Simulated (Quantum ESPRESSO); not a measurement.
Field gradients of K3GaF6 from PBE PAW (JTH datasets; density from pw.x of a modified build of Quantum ESPRESSO, gradients reconstructed from it by a script). The input of pw.x:

```
&CONTROL
  calculation = 'scf'
  prefix = 'x'
  pseudo_dir = './pseudo'
  outdir = './out'
  tprnfor = .true.
/
&SYSTEM
  ibrav = 0
  nat = 10
  ntyp = 3
  ecutwfc = 45
  ecutrho = 180
  occupations = 'fixed'
  nbnd = 45
/
&ELECTRONS
  conv_thr = 1e-11
/
ATOMIC_SPECIES
K 39.098 K.GGA_PBE-JTH.UPF
Ga 69.723 Ga.GGA_PBE-JTH.UPF
F 18.998 F.GGA_PBE-JTH.UPF
CELL_PARAMETERS angstrom
    0.000000000000     4.305549600000     4.436020800000
    4.305549600000     0.000000000000     4.436020800000
    4.305549600000     4.305549600000     0.000000000000
ATOMIC_POSITIONS crystal
K      0.250000000000     0.250000000000     0.250000000000
K      0.750000000000     0.750000000000     0.750000000000
K      0.500000000000     0.500000000000     0.500000000000
Ga     0.000000000000     0.000000000000     0.000000000000
F      0.779874315300     0.220125684700     0.220125684700
F      0.220125684700     0.779874315300     0.779874315300
F      0.220125684700     0.779874315300     0.220125684700
F      0.779874315300     0.220125684700     0.779874315300
F      0.217894455800     0.217894455800     0.782105544200
F      0.782105544200     0.782105544200     0.217894455800
K_POINTS automatic
5 5 5 0 0 0
```
The cell was made here from a computed Materials Project entry: strained by +2 % along the cube axis and by -1 % across it, atoms relaxed (PBE without dispersion, pw.x of Quantum ESPRESSO, symmetry kept). The parent is K3GaF6 in Fm-3m; whether this form has been observed was not checked. Stability against distortions was not tested.

Vzz is the sum of three terms, each taken along its main axis: the smooth valence density, the ions (nucleus and frozen core) with the augmentation charges of all other spheres, and the all-electron minus smooth density in the atom's own sphere. The split hangs on the datasets.  Cores are frozen. Against all-electron runs on small test molecules, this scheme's |Vzz| missed by +10 % on K, −8 % on Ga, −6 to +4 % (−29 % in KF) on F.

```csv
site,smooth valence density,ions and other spheres,own sphere,Vzz (a.u.)
K2 (atom 3),0.039,-0.030,___,___
Ga (atom 4),0.033,-0.032,___,___
"F1 (atoms 5, 6, 7, 8)",-0.194,0.340,___,___
"F2 (atoms 9, 10)",-0.166,0.305,___,___
```

Question: What belongs in the gaps?

Answer: 
- K2 (atom 3), own sphere: 0.126
- K2 (atom 3), Vzz (a.u.): 0.135
- Ga (atom 4), own sphere: 0.187
- Ga (atom 4), Vzz (a.u.): 0.188
- F1 (atoms 5, 6, 7, 8), own sphere: 0.645
- F1 (atoms 5, 6, 7, 8), Vzz (a.u.): 0.791
- F2 (atoms 9, 10), own sphere: 0.629
- F2 (atoms 9, 10), Vzz (a.u.): 0.768
